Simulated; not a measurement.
SbTePd in space group P2_13 (No. 198; Pd on 4a, Sb on 4a, Te on 4a) at seven volumes, plane-wave PAW LDA, shape and atoms relaxed at each. One row is withheld.

```csv
V (Å³/atom),P (GPa)
20.651,11.89
21.332,?
22.013,3.31
22.693,0.00
23.374,-2.78
24.055,-5.08
24.736,-7.01
```

Fit the shown pressures and predict the withheld one.

P = (3/2)B₀(x^(7/2) − x^(5/2))[1 + (3/4)(B′ − 4)(x − 1)] with x = (V₀/V)^(2/3). Least squares on the six rows gives V₀ = 22.694 Å³/atom, B₀ = 100 GPa, B′ = 4.84. At V = 21.332, x = 1.0421 and P = 7.19 GPa. The run itself gave 7.24 GPa.

The workflow started from an entry of the Crystallography Open Database (COD). Its standing as an ambient phase is unchecked. The cell was relaxed with LDA under the symmetry of its start; of distortions, only those at the zone centre were tested. The run is not spin-polarised. Spin–orbit coupling is left out wherever it is not named.

Potentials: the later of the program's two PAW sets.
